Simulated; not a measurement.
# B2SbP (ordering on zincblende): G0W0 against its settings

B2SbP as one 4-atom ordering (R3m) on the zincblende lattice, relaxed with r2SCAN; one-shot G0W0 without spin-orbit coupling. Simulation only: spin-unpolarised, and no claim that this is the phase found in nature.

```cif
data_structure
_symmetry_space_group_name_H-M 'R3m:H'
_symmetry_Int_Tables_number 160
_cell_length_a 3.4681
_cell_length_b 3.4681
_cell_length_c 17.0612
_cell_angle_alpha 90.000
_cell_angle_beta 90.000
_cell_angle_gamma 120.000
_cell_volume 177.72
loop_
_atom_site_label
_atom_site_type_symbol
_atom_site_symmetry_multiplicity
_atom_site_Wyckoff_symbol
_atom_site_fract_x
_atom_site_fract_y
_atom_site_fract_z
_atom_site_occupancy
P1 P 3 a 0.66667 0.33333 0.33111 1
Sb1 Sb 3 a 0.33333 0.66667 0.16755 1
B1 B 3 a 0.33333 0.66667 0.03350 1
B2 B 3 a 0.66667 0.33333 0.21784 1
```

Gaps are read over the mesh points alone. G0W0 here is at a finite number of bands, screening cutoff and k mesh, not at the basis limit.
```json
{"start": "PBE", "potentials": "PAW", "frequency model": "contour deformation", "mesh": "4×4×4", "empty bands": "96", "screening cutoff (eV)": "80", "Kohn-Sham gap (eV)": "0.47", "G0W0 gap (eV)": "0.79", "rough cost": "70 core-seconds"}
{"start": "PBE", "potentials": "PAW", "frequency model": "contour deformation", "mesh": "4×4×4", "empty bands": "222", "screening cutoff (eV)": "140", "Kohn-Sham gap (eV)": "0.47", "G0W0 gap (eV)": "0.91", "rough cost": "5 core-minutes"}
{"start": "PBE", "potentials": "PAW", "frequency model": "contour deformation", "mesh": "4×4×4", "empty bands": "409", "screening cutoff (eV)": "210", "Kohn-Sham gap (eV)": "0.47", "G0W0 gap (eV)": "0.96", "rough cost": "19 core-minutes"}
{"start": "HSE06", "potentials": "PAW", "frequency model": "contour deformation", "mesh": "4×4×4", "empty bands": "222", "screening cutoff (eV)": "140", "Kohn-Sham gap (eV)": "1.04", "G0W0 gap (eV)": "1.13", "rough cost": "8 core-minutes"}
{"start": "LDA", "potentials": "PAW", "frequency model": "contour deformation", "mesh": "4×4×4", "empty bands": "222", "screening cutoff (eV)": "140", "Kohn-Sham gap (eV)": "0.46", "G0W0 gap (eV)": "0.90", "rough cost": "5 core-minutes"}
{"start": "r2SCAN", "potentials": "PAW", "frequency model": "contour deformation", "mesh": "4×4×4", "empty bands": "222", "screening cutoff (eV)": "140", "Kohn-Sham gap (eV)": "0.57", "G0W0 gap (eV)": "0.99", "rough cost": "5 core-minutes"}
{"start": "PBE", "potentials": "PAW", "frequency model": "Godby-Needs pole", "mesh": "4×4×4", "empty bands": "222", "screening cutoff (eV)": "140", "Kohn-Sham gap (eV)": "0.47", "G0W0 gap (eV)": "0.85", "rough cost": "4 core-minutes"}
{"start": "PBE", "potentials": "PAW", "frequency model": "contour deformation", "mesh": "6×6×6", "empty bands": "96", "screening cutoff (eV)": "80", "Kohn-Sham gap (eV)": "0.47", "G0W0 gap (eV)": "0.80", "rough cost": "9 core-minutes"}
{"start": "PBE", "potentials": "norm-conserving", "frequency model": "contour deformation", "mesh": "4×4×4", "empty bands": "222", "screening cutoff (eV)": "140", "Kohn-Sham gap (eV)": "0.47", "G0W0 gap (eV)": "0.91", "rough cost": "10 core-minutes"}
```

Over the mesh points the PBE gap of 0.47 eV becomes a quasiparticle gap of 0.96 eV (Γ to F), a change of +0.49 eV. Renormalisation factors Z lie between 0.76 and 0.80.

Raising bands and cutoff together moves the gap by +0.12 eV (80 to 140 eV), then +0.05 eV (140 to 210 eV); the last step is still large, so the basis limit isn't reached. Starting from HSE06 (1.04 eV against PBE's 0.47 eV) gives 1.13 eV, +0.22 eV from G0W0@PBE at the same screening cutoff. Starting from LDA (0.46 eV against PBE's 0.47 eV) gives 0.90 eV, -0.01 eV from G0W0@PBE at the same screening cutoff. Starting from r2SCAN (0.57 eV against PBE's 0.47 eV) gives 0.99 eV, +0.08 eV from G0W0@PBE at the same screening cutoff. The Godby-Needs plasmon pole differs from contour deformation by -0.06 eV. A 6×6×6 mesh in place of 4×4×4 changes the opening over PBE by +0.01 eV (the gap on the mesh by +0.01 eV). Norm-conserving potentials (wave cutoff 1116 eV against 420 eV) shift the quasiparticle gap by 0.00 eV and the PBE gap by 0.00 eV. r2SCAN runs take a wave cutoff of 500 eV.

Hardware used for the timed runs behind this: 2 threads of Arm Neoverse V1. The hosts were shared, and the program was a development build.
